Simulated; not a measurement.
NbN (rock salt)

```yaml
crystal:
  lattice:
    - [0.00000, 2.19001, 2.19001]
    - [2.19001, 0.00000, 2.19001]
    - [2.19001, 2.19001, 0.00000]
  atoms:
    - { symbol: N, position: [0.00000, 0.00000, 0.00000] }
    - { symbol: Nb, position: [0.50000, 0.50000, 0.50000] }
```

In this cell atom 2 (Nb, nearest neighbour N at 2.190 Å; its periodic images, 3.1 Å or more away, move with it) is moved by s along Cartesian [110], unit vector (0.707, 0.707, 0.000); all other atoms and the cell stay fixed.

These are PBEsol (plane waves to 420 eV, PAW, scalar-relativistic) values and carry that method's errors. k mesh 15×15×15 (Γ-centred), Fermi-Dirac smearing 0.05 eV. The energy includes the smearing's −TS. With partly filled bands, energies and forces of such displacements shift with the k mesh and the smearing. NbN is run without spin polarisation. NbN was relaxed with its symmetry unable to fall. The PAW data are the program's earlier set. This is a high-temperature form of NbN. The zero of ΔE is the undisplaced structure. The last digit holds for this mesh only.

```
s (Å)   ΔE (meV/cell)
------  -------------
-0.440          943.7
-0.352       withheld
-0.264          310.9
-0.176          128.4
-0.088           29.8
0.000             0.0
0.088            29.8
0.176           128.4
0.264           310.9
0.352        withheld
0.440           943.7
```

Q: Fit an even polynomial form (powers 2, 4, 6) to the given rows and predict ΔE at s = -0.352.

A: Least squares on the 9 given rows: ΔE = (3815)·s² + (11410)·s⁴ + (-30690)·s⁶, in meV/cell with s in Å; root-mean-square residual 0.23 meV/cell. At -0.352 the fit gives 589.5 meV/cell; the calculation gives 579.9 meV/cell, so the interpolation is off by 9.6 (+1.7 %). The quadratic term alone would give 472.7 meV/cell.

(A displaced cell: forces are minus the slopes of the energy, force constants its curvatures, and phonons follow from these.)
